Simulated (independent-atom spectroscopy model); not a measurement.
Calculated for a thin film: kinematic factor at the mean atomic weight, Rutherford cross section in the laboratory frame with L'Ecuyer screening, area = atoms × cross section. Energy loss, isotope splitting and nuclear resonances are left out, resolution is ideal, and atoms about as light as the ion give no peak. Conditions: 3 MeV ⁷Li ions, scattering angle 170°.

Problem. Which composition gives this spectrum?

```
energy (keV)  relative intensity
         463                 3.7
        2449                91.5
        2492                56.0
        2626               100.0
```

In this model the signal per atom, relative to the largest, is 0.00622 for the peak at 463, 0.457 for the peak at 2449, 0.560 for the peak at 2492, 1.00 for the peak at 2626.

A. Ba₂Sm₂BiO₅
B. Ba₂SmBiO₆
C. Ba₂Sm₂BiO₈
D. Ba₂Sm₂BiO₄

Solution. B. Assignments: 463 O, 2449 Ba, 2492 Sm, 2626 Bi. Intensity over signal per atom gives O 3.7/0.00622 ≈ 600, Ba 91.5/0.457 ≈ 200, Sm 56.0/0.560 ≈ 100, Bi 100.0/1.00 ≈ 100, in the ratio 6 : 2 : 1 : 1.
